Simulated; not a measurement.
How far is this MgO from the hull?

These are results of DFT PBE, scalar-relativistic, plane waves, PAW, not measurements. All cells share a 420 eV cutoff and Γ-centred k meshes spaced at most about 0.3 Å⁻¹ (2π included). No spin polarisation.

Energies over the elements count from the elements' standard structures at the same level (O₂ as a molecule), with no fitted energy shifts.

These are static total energies at zero pressure.

The competitors are the elements and 2 reference phases of this chemical system (from databases or known types: MgO, MgO2), relaxed at the same level; other known phases may be missing.

The candidate was reached from: 6-connected net, two elements alternating.

```cif
data_structure
_symmetry_space_group_name_H-M 'P 1'
_symmetry_Int_Tables_number 1
_cell_length_a 2.9820
_cell_length_b 2.9820
_cell_length_c 10.0777
_cell_angle_alpha 90.000
_cell_angle_beta 90.000
_cell_angle_gamma 120.000
_cell_volume 77.61
loop_
_atom_site_label
_atom_site_type_symbol
_atom_site_fract_x
_atom_site_fract_y
_atom_site_fract_z
_atom_site_occupancy
Mg1 Mg 0.66667 0.33333 0.87805 1
Mg2 Mg 0.33333 0.66667 0.12195 1
Mg3 Mg 0.33333 0.66667 0.37805 1
Mg4 Mg 0.66667 0.33333 0.62195 1
O1 O 0.00000 0.00000 0.00000 1
O2 O 0.00000 0.00000 0.50000 1
O3 O 0.66667 0.33333 0.25000 1
O4 O 0.33333 0.66667 0.75000 1
```

**Question.** Is it stable, and against what?

**Answer.** Not the lowest form: another structure of the same formula lies lower. Its formation energy is -2.609 eV/atom. The lowest competing phase at this composition is this:

| phase | space group | source | share of atoms | ΔE_f (eV/atom) |
| --- | --- | --- | --- | --- |
| MgO | Fm-3m (No. 225) | Materials Project | 1.0000 | -2.685 |

The candidate lies 76 meV/atom above this phase. The candidate matches no cell in the subsets of the Crystallography Open Database and the Materials Project at hand. It is metastable at best. Checks: no imaginary mode on a 3×3×1 q mesh.
